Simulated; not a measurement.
# Structure relaxation, Si3N4

The start is a generated trial cell of Si3N4 in a common structure type. Cell shape, volume and atoms are optimised at zero target pressure with r2SCAN (plane waves to 500 eV, PAW, scalar-relativistic). The first steps use a 6×6×6 k-mesh.

Initial structure:
```
CELL_PARAMETERS angstrom
     -2.98707     2.98707     2.98707
      2.98707    -2.98707     2.98707
      2.98707     2.98707    -2.98707
ATOMIC_POSITIONS crystal
  Si 0.25000 0.62500 0.37500
  Si 0.75000 0.87500 0.12500
  Si 0.37500 0.25000 0.62500
  Si 0.12500 0.75000 0.87500
  Si 0.62500 0.37500 0.25000
  Si 0.87500 0.12500 0.75000
  N  0.16600 0.16600 0.16600
  N  0.50000 0.00000 0.33400
  N  0.00000 0.33400 0.50000
  N  0.33400 0.50000 0.00000
  N  0.66600 0.66600 0.66600
  N  0.50000 0.00000 0.83400
  N  0.83400 0.50000 0.00000
  N  0.00000 0.83400 0.50000
```

**Question.** How large is the pressure on the unrelaxed cell, and of which sign?

**Answer.** -3.5 GPa (negative: the cell is under tension).

**Question.** Which atoms feel the largest initial force, and how large is it?

**Answer.** 3.80 eV/Å, on N7, N8, N9, N10, N11, N12, N13, N14 (atoms numbered as listed).

**Question.** How much energy is released per atom?

**Answer.** 1.86 eV/atom.

**Question.** How does the volume change?

**Answer.** +25.4 %, from 7.61 to 9.55 Å³/atom.

**Question.** How do the shortest distances between atoms change?

**Answer.** The closest pairs of elements (up to four, under 3.6 Å), start → end: N–Si 2.07 → 1.74 Å; N–N 2.23 → 2.79 Å; Si–Si 2.79 → 3.01 Å.

**Question.** What band gap does the relaxed structure have at this level?

**Answer.** 4.75 eV, indirect (valence top at k = (0, 0.3333, 0.3333), conduction bottom at k = (0.1667, 0.1667, -0.1667)) (no spin-orbit coupling).

The space group stays I-43d (No. 220) (the run could not lower it), with 14 atoms in the primitive cell. No spin polarisation in the result.

The run could not lose the symmetry of its start.

The first start was generated by placing the elements on the sites of a structure type. The relaxed I-43d cell is a hypothetical form of Si3N4. The measured forms have other space groups, among them No. 176 (the β form).
